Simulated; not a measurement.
Crystals of one structure type (rock salt), relaxed and computed with an electronic-structure code at the PBE level (PAW).

```json
[
 {"crystal": "BeS", "a (Å)": "4.629", "gap (eV)": "0.97", "ΔH_f (eV/atom)": "-0.51", "electron conductivity mass (mₑ)": "0.38", "B₀ by P(V) fit (GPa)": "107"},
 {"crystal": "MgS", "a (Å)": "5.230", "gap (eV)": "2.76", "ΔH_f (eV/atom)": "-1.44", "electron conductivity mass (mₑ)": "0.34", "B₀ by P(V) fit (GPa)": "73.9"},
 {"crystal": "PbS", "a (Å)": "___", "gap (eV)": "___", "ΔH_f (eV/atom)": "___", "electron conductivity mass (mₑ)": "___", "B₀ by P(V) fit (GPa)": "___"},
 {"crystal": "TePb", "a (Å)": "6.569", "gap (eV)": "0.83", "ΔH_f (eV/atom)": "-0.41", "electron conductivity mass (mₑ)": "0.14", "B₀ by P(V) fit (GPa)": "38.5"}
]
```

**Question.** Some entries are withheld; supply them.

**Answer.** 
- PbS, a (Å): 6.009
- PbS, gap (eV): 0.50
- PbS, ΔH_f (eV/atom): -0.55
- PbS, electron conductivity mass (mₑ): 0.16
- PbS, B₀ by P(V) fit (GPa): 52.8

Typed or built starts, not in the databases checked: BeS, rock salt. All cells were relaxed under the symmetry of their starts (and spin orders); stability against distortions was not tested throughout. Scalar-relativistic: spin–orbit coupling is off unless named, which matters more the heavier the elements.

Potentials: the earlier of the program's two PAW sets.

Formation energies count from the lowest solids of the elements computed at the same level, not from gases.
